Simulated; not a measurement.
AgI (wurtzite), relaxed with r²SCAN (plane waves, PAW): a = b = 4.650 Å, c = 7.595 Å, α = β = 90.00°, γ = 120.00°.

```
Quantity                         Value
-------------------------------  -----
gap (eV)                          1.86
ΔH_f (eV/atom)                   -0.31
B₀ by P(V) fit (GPa)              29.0
K_Hill (GPa)                      29.0
G_Hill (GPa)                       4.9
ε∞                                4.59
electron conductivity mass (mₑ)   0.20
Θ_D (K)                           97.3
```

Task: The same phase is relaxed and computed with PBEsol in the same code. What are the cell and these values now?

Result: a = b = 4.5604 Å, c = 7.4515 Å, α = β = 90.00°, γ = 120.00°.

gap (eV): 1.23
ΔH_f (eV/atom): -0.19
B₀ by P(V) fit (GPa): 34.1
K_Hill (GPa): 34.0
G_Hill (GPa): 6.4
ε∞: 5.48
electron conductivity mass (mₑ): 0.15
Θ_D (K): 110

All cells were relaxed under the symmetry of their starts (and spin orders); stability against distortions was not tested throughout. Rows with no word on spin ran without spin polarisation. Scalar-relativistic: spin–orbit coupling is off unless named, which matters more the heavier the elements.

Potentials: the earlier of the program's two PAW sets. The files were generated under PBE; for other functionals the program regenerates the frozen cores, and for LDA and PBEsol the local potential too.

The program is a plane-wave DFT code.

Formation energies count from the lowest solids of the elements computed at the same level, not from gases.
